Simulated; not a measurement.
An input:

Input:
```yaml
crystal:
  lattice:
    - [2.5516209307, 0.0, 0.0]
    - [-1.2758104654, 2.2097685468, 0.0]
    - [0.0, 0.0, 6.39063975]
  atoms:
    - { symbol: B, position: [0.0, 0.0, 0.0037815231] }
    - { symbol: C, position: [0.3333333333, 0.6666666667, 0.1109434717] }
    - { symbol: C, position: [0.3333333333, 0.6666666667, 0.3461379467] }
    - { symbol: C, position: [0.6666666667, 0.3333333333, 0.4287444727] }
    - { symbol: C, position: [0.6666666667, 0.3333333333, 0.6719646605] }
    - { symbol: C, position: [0.0, 0.0, 0.7507209254] }
kpoints:
  mp_grid: { grid: [18, 18, 7] }
  band_path:
    path:
      - [[0.0, 0.0, 0.0], [0.5, 0.0, 0.0], [0.3333333333, 0.3333333333, 0.0], [0.0, 0.0, 0.0], [0.0, 0.0, 0.5], [0.5, 0.0, 0.5], [0.3333333333, 0.3333333333, 0.5], [0.0, 0.0, 0.5]]  # Γ-M-K-Γ-A-L-H-A
      - [[0.5, 0.0, 0.5], [0.5, 0.0, 0.0]]  # L-M
      - [[0.3333333333, 0.3333333333, 0.5], [0.3333333333, 0.3333333333, 0.0]]  # H-K
    npoints: 12
basis: { xc_grid: 2 }
hamiltonian:
  xc: pbe
  pseudopotentials: { paw: { folder: ./paw }, kind: paw }
scf:
  n_extra_bands: 12
  convergence: { dr2_threshold: 0.0000000001 }
  occupations: { method: gaussian, width: 0.05 }
checkpoint: { write: metal.run }
output:
  forces: true
  stress: true
  eigenvalues: true
  cutoff_correction: 700 eV
  dos:
    e_range: [-15.0, 12.0]
    de: 0.05
    nscf_kmesh: { grid: [28, 28, 10] }
    projected: { site_lists: { cell: [B, C] } }
```

### Question
How many symmetry operations and irreducible k-points will the run report?

### Answer
6 operations, 229 of 2268 k-points.

### Question
With a cutoff of 420 eV, how many plane waves at Γ?

### Answer
723.

It took about 50 core-seconds (a rough figure) on shared server cores.

Space group P3m1. The start of the workflow was typed in or built on a structure type; the Crystallography Open Database copy checked does not list it. Its standing as an ambient phase is unchecked. The cell was relaxed with PBE under the symmetry of its start; whether a distortion lowers the energy is not shown. Its formation energy is positive at this level, so the cell may be metastable or incomplete.

Potentials: the earlier of the program's two PAW sets.

The program is a plane-wave DFT code.
